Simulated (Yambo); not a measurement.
Yambo run on SiO2 (space group Cc, No. 9). The wavefunctions are norm-conserving PBEsol (Quantum ESPRESSO, 84 Ry, without SOC) ones on a 2×2×1 mesh (32 occupied bands); a = 5.0142 Å, b = 5.0142 Å, c = 8.3200 Å, α = 90.83°, β = 90.83°, γ = 119.60°.

Yambo input:

```
rim_cut
HF_and_locXC
RandQpts= 1000000
RandGvec= 1 Ry
EXXRLvcs= 84 Ry
VXCRLvcs= 336 Ry
% QPkrange
 1 | 1 | 32 | 33 |
 2 | 2 | 32 | 33 |
 3 | 3 | 32 | 33 |
 4 | 4 | 32 | 33 |
%
```

k points by index: 1 = Γ, 2 = (0, -0.5, 0), 3 = (-0.5, -0.5, 0), 4 = (0.5, 0, 0).

Table of the .hf output:

```
#    K-point    Band    Eo [eV]    Ehf [eV]    Vxc [eV]    Vnlxc [eV]
#
    1    32    0.000000    -5.866927    -19.87636    -25.74329
    1    33    5.731841    9.848853    -9.366823    -5.249811
    2    32    -0.020512    -5.889775    -19.89749    -25.76676
    2    33    7.971214    12.91824    -11.57323    -6.626203
    3    32    -0.181646    -6.062722    -19.68859    -25.56967
    3    33    8.041934    13.04838    -11.68719    -6.680750
    4    32    -0.020512    -5.889786    -19.89749    -25.76677
    4    33    7.971214    12.91825    -11.57323    -6.626194
```
Exchange alone, without screening.

Geometry of the Materials Project entry, not relaxed at this level.

This is not the ordinary phase of the substance.
